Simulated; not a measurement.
Geometry optimisation: input, command and trajectory.

```yaml
crystal:
  lattice:
    - [4.1103188354, 0.0, 0.0]
    - [-2.0551594177, 3.559640529, 0.0]
    - [0.0, 0.0, 5.871884543]
  atoms:
    - { symbol: "Y", position: [0.0, 0.0, 0.0] }
    - { symbol: "Y", position: [0.0, 0.0, 0.5] }
    - { symbol: Pd, position: [0.3333333333, 0.6666666667, 0.25] }
    - { symbol: Pd, position: [0.6666666667, 0.3333333333, 0.75] }
basis:
  ecutwfc: 420
kpoints:
  mp_grid: { grid: [6, 6, 4] }
hamiltonian:
  xc: pbe
scf:
  occupations: { method: gaussian, width: 0.1 }
  lower_state_search: "off"
output:
  forces: true
  stress: true
  eigenvalues: true
relax:
  adjacent_minimum: "off"
  f_tol: 0.04
  max_steps: 70
  cell: { stress_tol: 0.4 }
```

```bash
dft run input.yaml --threads 1 --pin off --max-ram 2560MiB --backend cpu --events-out ev --progress --plain --runs-dir out
```

All numbers below come from an electronic-structure code, DFT PBE, scalar-relativistic, plane waves, PAW.

Of 11 frames 9 are shown, positions in Å and forces in eV/Å; the SCF threshold varies from step to step. Steps run on the plane waves of an earlier cell, with a Pulay correction in the pressure. The basis is chosen afresh for the last frame, the zero of the energies, and at times for earlier ones too; energy and pressure step there, also at an unchanged geometry. Here that happened at step 8 (-22 meV/atom, 1.4 GPa); the frames before carry an error of that size.

```xyz
4
Lattice="4.1103 0.0000 0.0000 -2.0552 3.5596 0.0000 0.0000 0.0000 5.8719" Properties=species:S:1:pos:R:3:forces:R:3 pbc="T T T" step=1 free_energy_over_end_meV_per_atom=401.12 pressure_GPa=14.43
Y     0.0000    0.0000    0.0000    0.0000    0.0000    0.0000
Y     0.0000    0.0000    2.9359    0.0000    0.0000    0.0000
Pd    0.0000    2.3731    1.4680    0.0000    0.0000    0.0000
Pd    2.0552    1.1865    4.4039    0.0000    0.0000    0.0000
4
Lattice="4.1490 0.0000 0.0000 -2.0745 3.5932 0.0000 0.0000 0.0000 6.1639" Properties=species:S:1:pos:R:3:forces:R:3 pbc="T T T" step=2 free_energy_over_end_meV_per_atom=230.57 pressure_GPa=7.01
Y     0.0000    0.0000    0.0000    0.0000    0.0000    0.0000
Y     0.0000    0.0000    3.0819    0.0000    0.0000    0.0000
Pd    0.0000    2.3955    1.5410    0.0000    0.0000    0.0000
Pd    2.0745    1.1977    4.6229    0.0000    0.0000    0.0000
4
Lattice="4.1333 0.0000 0.0000 -2.0667 3.5796 0.0000 0.0000 0.0000 6.4500" Properties=species:S:1:pos:R:3:forces:R:3 pbc="T T T" step=3 free_energy_over_end_meV_per_atom=132.71 pressure_GPa=3.24
Y     0.0000    0.0000    0.0000    0.0000    0.0000    0.0000
Y     0.0000    0.0000    3.2250    0.0000    0.0000    0.0000
Pd    0.0000    2.3864    1.6125    0.0000    0.0000    0.0000
Pd    2.0667    1.1932    4.8375    0.0000    0.0000    0.0000
4
Lattice="4.0841 0.0000 0.0000 -2.0421 3.5370 0.0000 0.0000 0.0000 6.7405" Properties=species:S:1:pos:R:3:forces:R:3 pbc="T T T" step=4 free_energy_over_end_meV_per_atom=74.11 pressure_GPa=0.95
Y     0.0000    0.0000    0.0000    0.0000    0.0000    0.0000
Y     0.0000    0.0000    3.3703    0.0000    0.0000    0.0000
Pd    0.0000    2.3580    1.6851    0.0000    0.0000    0.0000
Pd    2.0421    1.1790    5.0554    0.0000    0.0000    0.0000
4
Lattice="3.9988 0.0000 0.0000 -1.9994 3.4631 0.0000 0.0000 0.0000 7.0291" Properties=species:S:1:pos:R:3:forces:R:3 pbc="T T T" step=5 free_energy_over_end_meV_per_atom=42.21 pressure_GPa=-0.14
Y     0.0000    0.0000    0.0000    0.0000    0.0000    0.0000
Y     0.0000    0.0000    3.5146    0.0000    0.0000    0.0000
Pd    0.0000    2.3087    1.7573    0.0000    0.0000    0.0000
Pd    1.9994    1.1544    5.2718    0.0000    0.0000    0.0000
4
Lattice="3.9173 0.0000 0.0000 -1.9587 3.3925 0.0000 0.0000 0.0000 7.2078" Properties=species:S:1:pos:R:3:forces:R:3 pbc="T T T" step=7 free_energy_over_end_meV_per_atom=35.49 pressure_GPa=-0.01
Y     0.0000    0.0000    0.0000    0.0000    0.0000    0.0000
Y     0.0000    0.0000    3.6039    0.0000    0.0000    0.0000
Pd    0.0000    2.2617    1.8020    0.0000    0.0000    0.0000
Pd    1.9587    1.1308    5.4059    0.0000    0.0000    0.0000
4
Lattice="3.9173 0.0000 0.0000 -1.9587 3.3925 0.0000 0.0000 0.0000 7.2078" Properties=species:S:1:pos:R:3:forces:R:3 pbc="T T T" step=8 free_energy_over_end_meV_per_atom=13.78 pressure_GPa=1.42
Y     0.0000    0.0000    0.0000    0.0000    0.0000    0.0000
Y     0.0000    0.0000    3.6039    0.0000    0.0000    0.0000
Pd    0.0000    2.2617    1.8020    0.0000    0.0000    0.0000
Pd    1.9587    1.1308    5.4059    0.0000    0.0000    0.0000
4
Lattice="3.8671 0.0000 0.0000 -1.9335 3.3490 0.0000 0.0000 0.0000 7.4054" Properties=species:S:1:pos:R:3:forces:R:3 pbc="T T T" step=9 free_energy_over_end_meV_per_atom=3.02 pressure_GPa=0.74
Y     0.0000    0.0000    0.0000    0.0000    0.0000    0.0000
Y     0.0000    0.0000    3.7027    0.0000    0.0000    0.0000
Pd    0.0000    2.2326    1.8513    0.0000    0.0000    0.0000
Pd    1.9335    1.1163    5.5540    0.0000    0.0000    0.0000
4
Lattice="3.8241 0.0000 0.0000 -1.9121 3.3118 0.0000 0.0000 0.0000 7.5841" Properties=species:S:1:pos:R:3:forces:R:3 pbc="T T T" step=11 free_energy_over_end_meV_per_atom=0.00 pressure_GPa=0.06
Y     0.0000    0.0000    0.0000    0.0000    0.0000    0.0000
Y     0.0000    0.0000    3.7920    0.0000    0.0000    0.0000
Pd    0.0000    2.2079    1.8960    0.0000    0.0000    0.0000
Pd    1.9121    1.1039    5.6880    0.0000    0.0000    0.0000
```

The start puts this composition into another compound's structure type, which needn't suit it. At the end the space group is P6_3/mmc (tolerance 0.05 Å).

The run took 56 s on 1 thread of Intel(R) Xeon(R) Platinum 8259CL CPU @ 2.50GHz (Skylake/Cascade Lake) (shared host), peak memory 0.45 GiB.

The k mesh is coarse.